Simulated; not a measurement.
NaBi:
```cif
data_BiNa
_chemical_formula_sum 'Na1 Bi1'
_space_group_name_H-M_alt 'P4/mmm'
_space_group_IT_number 123
_space_group_name_Hall '-P 4 2'
_cell_length_a 3.42224
_cell_length_b 3.42224
_cell_length_c 4.95754
_cell_angle_alpha 90.000
_cell_angle_beta 90.000
_cell_angle_gamma 90.000
loop_
_atom_site_label
_atom_site_type_symbol
_atom_site_symmetry_multiplicity
_atom_site_Wyckoff_symbol
_atom_site_fract_x
_atom_site_fract_y
_atom_site_fract_z
_atom_site_occupancy
Na1 Na 1 d 0.50000 0.50000 0.50000 1
Bi1 Bi 1 a 0.00000 0.00000 0.00000 1
```

Relaxed with PBE.

Task: Decompose the optical modes at the zone centre into irreducible representations, and say which are infrared and Raman allowed.

Result: Point group 4/mmm: Γ_opt = A2u + Eu. Infrared: A2u, Eu. Raman: none.

Task: Assign frequencies (DFPT, plane-wave PAW PBE).

Result: Eu 95, A2u 152 cm⁻¹.

The first step of the workflow began from a Materials Project structure, measured or hypothetical; the Crystallography Open Database copy checked does not list it. With Na and Bi taken as one species the cell has the higher symmetry Fm-3m, so it may be an ordered model of a mixed-site phase. Its standing as an ambient phase is unchecked. The PBE relaxation kept the symmetry of its start; of distortions, only those at the zone centre were tested. As this level gives no gap, phonon frequencies hold no LO–TO term and depend on the k-mesh and smearing (Fermi–Dirac, 0.1 eV here). Spin–orbit coupling is left out wherever it is not named.

Potentials: the later of the program's two PAW sets.
